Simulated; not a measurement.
Clean, relaxed (111) surface of Ta, space group Im-3m (No. 229) (top face towards +c; atoms held fixed, by place in the list: 1, 2, 3, 4):

```
Ta
1.0
     4.64562    0.00000    0.00000
    -2.32281    4.02322    0.00000
     0.00000    0.00000   23.63798
Ta
8
Direct
  0.66667 0.33333 0.35959
  0.33333 0.66667 0.39971
  0.00000 0.00000 0.43982
  0.66667 0.33333 0.47994
  0.33333 0.66667 0.51656
  0.00000 0.00000 0.56384
  0.66667 0.33333 0.59900
  0.33333 0.66667 0.62792
```

All numbers below come from an electronic-structure code, DFT PBE+D3(BJ), scalar-relativistic, plane waves, PAW. Plane waves to 420 eV, a k mesh through Γ of 6×6×1 on the computed 8-atom cell and Gaussian smearing (0.10 eV); no spin polarisation. A dipole correction removes the field between periodic images along c.

The adsorption energy is E(slab + adsorbate) − E(slab) − E(free adsorbate, spin-polarised where open-shell). With the adsorbate the cell is lengthened along c to keep the vacuum.

Question: ZnCH₃ is put at the top (Ta) at (0.67, 0.33) site, one adsorbate per 18.7 Å². What structure does it relax to?

Answer: E_ads = -3.00 eV. Contacts: Zn–Ta 2.64 Å, Zn–Ta 3.26 Å. Bonds within the adsorbate: Zn–C 1.96 Å, C–H 1.10 Å, C–H 1.10 Å, C–H 1.10 Å.

```
Ta Zn C H
1.0
     4.64562    0.00000    0.00000
    -2.32281    4.02322    0.00000
     0.00000    0.00000   27.94768
Ta Zn C H
8 1 1 3
Direct
  0.66667 0.33333 0.30414
  0.33333 0.66667 0.33807
  0.00000 0.00000 0.37200
  0.66667 0.33333 0.40593
  0.33333 0.66667 0.43870
  0.00000 0.00000 0.47710
  0.66667 0.33333 0.50652
  0.33333 0.66667 0.53486
  0.66667 0.33333 0.60088
  0.66667 0.33333 0.67112
  0.88505 0.32614 0.68470
  0.67386 0.55892 0.68470
  0.44108 0.11495 0.68470
```

Each end is the local minimum or symmetric point that its start leads to. The slab is only 6.6 Å thick, so the energies aren't converged with thickness.

The adsorbed runs have no spin polarisation, so weakly bound open-shell ends lie too high.

Wall time of the runs, where recorded: PBE+D3(BJ) cell relaxation, 3.4 s on 4 threads; PBE+D3(BJ) relaxation (5 runs, 5 to 13 atoms), 21 s to 5.5 min each on 1 to 4 threads. They ran on Arm Neoverse V2 or Intel Xeon 6975P-C (Granite Rapids), where recorded. Launch command of the longest: `dft run input.yaml --threads 4 --pin off --max-ram 10240MiB --backend cpu --events-out ev --progress --plain --runs-dir out`. The times give a sense of scale, and aren't a controlled comparison. Some hosts were shared with other jobs. The program was a development build.
